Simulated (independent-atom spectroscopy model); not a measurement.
## X-ray reflectivity of CuO / HfN / In / MgF₂ / InP

Calculated: specular X-ray reflectivity by Parratt recursion with Névot-Croce roughness and Henke factors; no beam divergence or background; θ is the grazing angle of incidence, not 2θ. Photon energy 8047.8 eV; layers from the top.

```
layer  density (g/cm³)  thickness (nm)  roughness of its top (nm)
  CuO             5.96            5.87                       0.86
  HfN             12.4            14.1                       0.11
   In             6.87            9.65                       0.73
 MgF₂             2.69            35.2                       0.41
  InP             4.81       substrate                       0.82
```

```tsv
θ (°)	log₁₀ R
0.07	0.00
0.09	-0.01
0.11	-0.01
0.13	-0.01
0.15	-0.01
0.17	-0.01
0.19	-0.01
0.21	-0.01
0.23	-0.02
0.25	-0.02
0.27	-0.02
0.29	-0.03
0.31	-0.03
0.33	-0.04
0.35	-0.06
0.37	-0.08
0.39	-0.11
0.41	-0.18
0.43	-0.30
0.45	-0.53
0.47	-0.89
0.49	-1.24
0.51	-1.65
0.53	-2.14
0.55	-2.79
0.57	-3.17
0.59	-2.26
0.61	-1.74
0.63	-1.61
0.65	-1.69
0.67	-1.75
0.69	-1.88
0.71	-2.27
0.73	-2.40
0.75	-2.20
0.77	-2.28
0.79	-2.37
0.81	-2.34
0.83	-2.51
0.85	-2.55
```

The reflectivity stays below one half from 0.43° on. Away from its ends the grid shows 3 minima deeper than 0.02 in log₁₀ R, and log₁₀ R is -2.6 at 0.85°. Above the critical angle this step would barely resolve the fastest fringes.
